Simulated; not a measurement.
Input:

Input:
```yaml
crystal:
  lattice:
    - [0.0, 2.541961, 2.541961]
    - [2.541961, 0.0, 2.541961]
    - [2.541961, 2.541961, 0.0]
  atoms:
    - { symbol: S, position: [0.0, 0.0, 0.0] }
    - { symbol: Mg, position: [0.5, 0.5, 0.5] }
kpoints:
  mp_grid: { grid: [8, 8, 8] }
basis: { xc_grid: 2 }
hamiltonian:
  xc: pbesol
  pseudopotentials: { kind: paw }
scf:
  occupations: { method: gaussian, width: 0.05 }
relax:
  f_tol: 0.02
  max_steps: 150
  cell: {}
output: { eigenvalues: true }
```

Output (shortened):

```
Pseudopotential: S, paw, valence charge 6
Pseudopotential: Mg, paw, valence charge 10
Functional definition: PBEsol
Crystal: 2 atoms, lattice volume = 32.850 Å³
Basis set: ecut = 420 eV, 645 PW (Γ), exchange–correlation on 50×50×50 points (8 copies of the dense FFT grid, shifted against one another)
Bands: 12, of which v1, the nominal top of the filled ones, is band 8 counted from 1 (7 counted from 0)
Symmetry: 48 space group operations
Space group: Fm-3m (ITA 225), of the structure as read, at distance tolerance 3.2e-5 Å
k-points: 29 of 512
SCF iter   1: F=—  HF=-2799.891536 eV  |F-HF|=—  |Δ(HF+E_count)|=         —  Δρ=4.09e-3  dr2=7.31e-3  ethr=1.77e-3  ⟨swp⟩=5.9  Hψ=2088  notcnv=0
preconditioner: auto → none
SCF iter   2: F=—  HF=-2799.888635 eV  |F-HF|=—  |Δ(HF+E_count)|=   2.90e-3  Δρ=1.28e-3  dr2=3.49e-4  ethr=4.57e-5  ⟨swp⟩=2.1  Hψ=753  notcnv=0
SCF iter   3: F=—  HF=-2799.888636 eV  |F-HF|=—  |Δ(HF+E_count)|=   7.46e-7  Δρ=4.00e-4  dr2=2.88e-5  ethr=2.18e-6  ⟨swp⟩=2.3  Hψ=550  notcnv=0
SCF iter   4: F=—  HF=-2799.888627 eV  |F-HF|=—  |Δ(HF+E_count)|=   9.04e-6  Δρ=5.11e-5  dr2=5.00e-7  ethr=1.80e-7  ⟨swp⟩=1.0  Hψ=348  notcnv=0
iter 5 did not close the SCF: its close was put off for the readings that it lacked (scf_convergence_deferred on its scf_iter line)
SCF iter   5: F=-2799.888627 eV  HF=-2799.888627 eV  |F-HF|=2.82e-11  |Δ(HF+E_count)|=   3.88e-7  Δρ=4.90e-6  dr2=3.09e-9  ethr=3.13e-9  ⟨swp⟩=2.1  Hψ=418  notcnv=0
SCF iter   6: F=-2799.888627 eV  HF=-2799.888627 eV  |F-HF|=3.62e-10  |Δ(HF+E_count)|=   1.22e-9  Δρ=1.11e-6  dr2=3.65e-10  ethr=1.93e-11  ⟨swp⟩=1.8  Hψ=1125  notcnv=0
SCF 1 converged in 6 iterations: F = -2799.888627 eV  dr2 = 3.65e-10
relax step   1: F+E_penalty+E_count = -2799.88862750 eV  Δ(F+E_penalty+E_count) = +0.000e0 eV  max|allowed force component| = 0.0 eV/Å  Δτ_max = 0.0000 Å  P = +5.034 GPa  Ω = 32.850 Å³  (6 SCF iters, dr2 threshold 1.00e-7 eV, accepted)
Crystal: 2 atoms, lattice volume = 34.264 Å³
iter 1 solved again at ethr=4.00e-6 eV; its pass at ethr=3.10e-3 eV (dr2=6.39e-4 eV) is discarded
SCF iter   1: F=—  HF=-2799.915864 eV  |F-HF|=—  |Δ(HF+E_count)|=         —  Δρ=1.20e-3  dr2=6.23e-4  ethr=4.00e-6  ⟨swp⟩=1.1  Hψ=2522  notcnv=0
preconditioner: auto → none
SCF iter   2: F=—  HF=-2799.915652 eV  |F-HF|=—  |Δ(HF+E_count)|=   2.12e-4  Δρ=5.39e-4  dr2=9.25e-5  ethr=3.89e-6  ⟨swp⟩=2.3  Hψ=582  notcnv=0
SCF iter   3: F=—  HF=-2799.915613 eV  |F-HF|=—  |Δ(HF+E_count)|=   3.90e-5  Δρ=1.42e-4  dr2=6.01e-6  ethr=5.78e-7  ⟨swp⟩=2.0  Hψ=550  notcnv=0
SCF iter   4: F=-2799.915613 eV  HF=-2799.915613 eV  |F-HF|=7.65e-8  |Δ(HF+E_count)|=   4.77e-7  Δρ=2.44e-5  dr2=1.70e-7  ethr=1.25e-9  ⟨swp⟩=3.5  Hψ=1371  notcnv=0
SCF 2 converged in 4 iterations: F = -2799.915613 eV  dr2 = 1.70e-7
relax step   2: F+E_penalty+E_count = -2799.91561276 eV  Δ(F+E_penalty+E_count) = -2.699e-2 eV  max|allowed force component| = 0.0 eV/Å  Δτ_max = 0.0000 Å  P = +1.224 GPa  Ω = 34.264 Å³  energy of the carried Pulay correction = -5.541e-5 eV  (4 SCF iters, dr2 …
Crystal: 2 atoms, lattice volume = 34.745 Å³
iter 1 solved again at ethr=4.15e-7 eV; its pass at ethr=3.10e-3 eV (dr2=6.64e-5 eV) is discarded
SCF iter   1: F=—  HF=-2799.917604 eV  |F-HF|=—  |Δ(HF+E_count)|=         —  Δρ=3.83e-4  dr2=6.36e-5  ethr=4.15e-7  ⟨swp⟩=2.0  Hψ=2445  notcnv=0
preconditioner: auto → none
SCF iter   2: F=—  HF=-2799.917559 eV  |F-HF|=—  |Δ(HF+E_count)|=   4.51e-5  Δρ=1.80e-4  dr2=1.05e-5  ethr=3.98e-7  ⟨swp⟩=2.0  Hψ=580  notcnv=0
SCF iter   3: F=—  HF=-2799.917557 eV  |F-HF|=—  |Δ(HF+E_count)|=   1.55e-6  Δρ=3.95e-5  dr2=4.91e-7  ethr=6.56e-8  ⟨swp⟩=2.0  Hψ=550  notcnv=0
SCF iter   4: F=-2799.917557 eV  HF=-2799.917557 eV  |F-HF|=1.63e-8  |Δ(HF+E_count)|=   6.06e-9  Δρ=8.62e-6  dr2=2.52e-8  ethr=1.25e-9  ⟨swp⟩=5.0  Hψ=1568  notcnv=0
SCF 3 converged in 4 iterations: F = -2799.917557 eV  dr2 = 2.52e-8
relax step   3: F+E_penalty+E_count = -2799.91755745 eV  Δ(F+E_penalty+E_count) = -1.945e-3 eV  max|allowed force component| = 0.0 eV/Å  Δτ_max = 0.0000 Å  P = +0.099 GPa  Ω = 34.745 Å³  energy of the carried Pulay correction = -7.370e-5 eV  (4 SCF iters, dr2 …
Crystal: 2 atoms, lattice volume = 34.787 Å³
iter 1 solved again at ethr=2.99e-9 eV; its pass at ethr=3.10e-3 eV (dr2=4.79e-7 eV) is discarded
SCF iter   1: F=—  HF=-2799.917593 eV  |F-HF|=—  |Δ(HF+E_count)|=         —  Δρ=3.32e-5  dr2=4.63e-7  ethr=2.99e-9  ⟨swp⟩=2.0  Hψ=2441  notcnv=0
preconditioner: auto → none
SCF iter   2: F=—  HF=-2799.917569 eV  |F-HF|=—  |Δ(HF+E_count)|=   2.33e-5  Δρ=1.67e-5  dr2=8.70e-8  ethr=2.89e-9  ⟨swp⟩=2.9  Hψ=625  notcnv=0
SCF iter   3: F=-2799.917569 eV  HF=-2799.917569 eV  |F-HF|=5.16e-10  |Δ(HF+E_count)|=   5.25e-9  Δρ=2.58e-6  dr2=1.63e-9  ethr=1.52e-10  ⟨swp⟩=4.0  Hψ=1044  notcnv=0
SCF 4 converged in 3 iterations: F = -2799.917569 eV  dr2 = 1.63e-9
relax step   4: F+E_penalty+E_count = -2799.91756931 eV  Δ(F+E_penalty+E_count) = -1.186e-5 eV  max|allowed force component| = 0.0 eV/Å  Δτ_max = 0.0000 Å  P = +0.002 GPa  Ω = 34.787 Å³  energy of the carried Pulay correction = -7.532e-5 eV  (3 SCF iters, dr2 …
Crystal: 2 atoms, lattice volume = 34.787 Å³
iter 1 solved again at ethr=5.72e-6 eV; its pass at ethr=3.10e-3 eV (dr2=9.16e-4 eV) is discarded
SCF iter   1: F=—  HF=-2799.917669 eV  |F-HF|=—  |Δ(HF+E_count)|=         —  Δρ=7.90e-5  dr2=6.02e-8  ethr=5.72e-6  ⟨swp⟩=2.0  Hψ=2734  notcnv=0
preconditioner: auto → none
SCF iter   2: F=—  HF=-2799.917649 eV  |F-HF|=—  |Δ(HF+E_count)|=   2.01e-5  Δρ=3.95e-5  dr2=1.49e-8  ethr=3.76e-10  ⟨swp⟩=3.0  Hψ=679  notcnv=0
SCF iter   3: F=—  HF=-2799.917650 eV  |F-HF|=—  |Δ(HF+E_count)|=   9.89e-7  Δρ=1.32e-5  dr2=1.56e-9  ethr=9.31e-11  ⟨swp⟩=2.8  Hψ=609  notcnv=0
SCF iter   4: F=—  HF=-2799.917650 eV  |F-HF|=—  |Δ(HF+E_count)|=   1.27e-7  Δρ=6.40e-7  dr2=5.18e-11  ethr=9.73e-12  ⟨swp⟩=2.2  Hψ=465  notcnv=0
SCF iter   5: F=-2799.917650 eV  HF=-2799.917650 eV  |F-HF|=1.09e-11  |Δ(HF+E_count)|=  4.64e-11  Δρ=2.47e-7  dr2=9.32e-12  ethr=1.00e-12  ⟨swp⟩=5.0  Hψ=1258  notcnv=0
SCF 5 converged in 5 iterations: F = -2799.917650 eV  dr2 = 9.32e-12
relax step   5: F+E_penalty+E_count = -2799.91765008 eV  Δ(F+E_penalty+E_count) = -8.077e-5 eV  max|allowed force component| = 0.0 eV/Å  Δτ_max = 0.0000 Å  P = +0.004 GPa  Ω = 34.787 Å³  stress off target by 3.94e-3 GPa  SCF on the basis re-selected at this …
basis re-selected at this cell: Δ(F+E_penalty+E_count) = -8.077e-5 eV, ΔP = +0.002 GPa vs the last step
the relaxation is at rest under the 48 symmetry operations that the run kept from its start: a minimum is not shown …
SCF converged after 5 iterations
Stability not checked: this state was not tested for a lower state beside it, because too few of the mixer's solves of this state at the end of the SCF gave a …
Free energy (F): -2799.917650 eV
Harris-Foulkes:  -2799.917650 eV  (|F-HF|=1.09e-11)
Internal energy: -2799.917650 eV  (E = F + TS)
E sigma→0 (E₀):  -2799.917650 eV
Fermi energy:    7.841165 eV
--- Per-component energies (eV) ---
  E_band       = -328.623949
  E_kinetic    = 185.160028
  E_local      = -1659.540541  (includes V_loc(G=0)·N_el)
  E_nonlocal   = 124.264928
  E_hartree    = 590.229992
  E_xc         = -126.442754
  E_vxc        = -126.748830  (∫ρ·V_xc dr)
  E_paw        = -865.672603  (= ΣΔE_a)
  E_vpaw       = -32.219619  (= ΣTr[D̂ρ^β])
  E_aug_tail   = -0.000003  (compensation charges beyond the density's cutoff)
  E_ewald      = -1048.037510
  E_core_change = 0.120812  (= ΣΔE_core)
  E_smearing   =  0.000000  (= −TS)
  E_closure    = 0.000000  (closes the sum)
  Σ components = -2799.917650   (vs F -2799.917650, Δ=0.00e0)
  [band-id]    e_kinetic+e_local+e_nonlocal+2·e_hartree+e_vxc+e_vpaw+e_augmentation_tail = -328.624051   (vs E_band -328.623949, Δ=-1.02e-4)
--- Forces (eV/Å), atoms counted from 1 ---
  atom   1  S      0.00000000     0.00000000     0.00000000
  atom   2  Mg     0.00000000     0.00000000     0.00000000
  max |Σ_I F_I| component: 0.0 eV/Å
--- Stress (GPa, compression-positive) ---
        0.003943       0.000000       0.000000
        0.000000       0.003943       0.000000
        0.000000       0.000000       0.003943
  P = ⅓ Tr σ = 0.0039 GPa (0.039 kbar)
--- Band table (eV; the first three rows and the last of 29) ---
  k-point 0: bands = ["-67.8174", "-34.7578", "-34.7578", "-34.7578", "-6.2739", "6.4779", "6.4779", "6.4779", "10.1680", "14.2832", "14.2832", "14.2832"]
  k-point 1: bands = ["-67.8173", "-34.7589", "-34.7580", "-34.7580", "-6.1172", "5.4016", "6.3725", "6.3725", "10.9723", "13.9735", "14.5383", "14.5383"]
  k-point 2: bands = ["-67.8172", "-34.7615", "-34.7583", "-34.7583", "-5.6924", "3.6013", "6.1437", "6.1437", "11.3468", "14.1919", "14.1919", "14.7381"]
  k-point 28: bands = ["-67.8169", "-34.7624", "-34.7624", "-34.7606", "-4.4806", "3.1487", "3.1487", "4.0527", "11.7239", "14.3092", "14.3092", "14.4837"]
--- Relaxed structure (4 steps of the walk, 4 accepted, 1 SCFs on fresh bases) ---
  F+E_penalty+E_count = -2799.91765008 eV   max|allowed force component| = 0.0 eV/Å   (the final SCF, on the basis selected at the relaxed cell)
  cell:  # Å, volume = 34.7875 Å³
    - [0.0, 2.5909819030218593, 2.5909819030218593]
    - [2.5909819030218593, 0.0, 2.5909819030218593]
    - [2.5909819030218593, 2.5909819030218593, 0.0]
  atoms:
    - { symbol: S, position: [0.0, 0.0, 0.0] }
    - { symbol: Mg, position: [0.5, 0.5, 0.5] }
```

Cost: roughly 2.9 core-seconds on shared cores.

The cell was relaxed with PBEsol under the symmetry of its start.

Potentials: the later of the program's two PAW sets.

The program is a plane-wave DFT code.
